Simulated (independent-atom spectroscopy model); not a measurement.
**CaNdFeO₄: electron backscattering and penetration**

Material: CaNdFeO₄, density 5.439 g/cm³ (from a DFT-relaxed cell). Monte Carlo simulation with 6000 electron tracks, free-atom Dirac elastic cross sections and the Joy-Luo stopping power; no straggling, secondaries or channelling.

Input settings:

```yaml
task: "sem"
elements: ["Ca", "Nd", "Fe", "O"]
counts: [1, 1, 1, 4]
density: 5.439   # g/cm^3
beam_energy: [3, 20, 30]   # keV
tilt: 0   # deg
```

Beam tilt 0° from the normal.

```tsv
beam (keV)	backscatter coefficient	mean exit energy / beam energy	depth holding 99 % of tracks (nm)	median deposition depth (nm)	radius holding 90 % of exits (nm)
3	0.30	0.69	84	26	42
20	0.31	0.70	1700	520	920
30	0.32	0.70	3300	1000	1800
```

Run: 1.7 s of CPU time on 1 thread of Intel(R) Xeon(R) Processor @ 2.60GHz (shared host), peak memory 0.87 GiB.
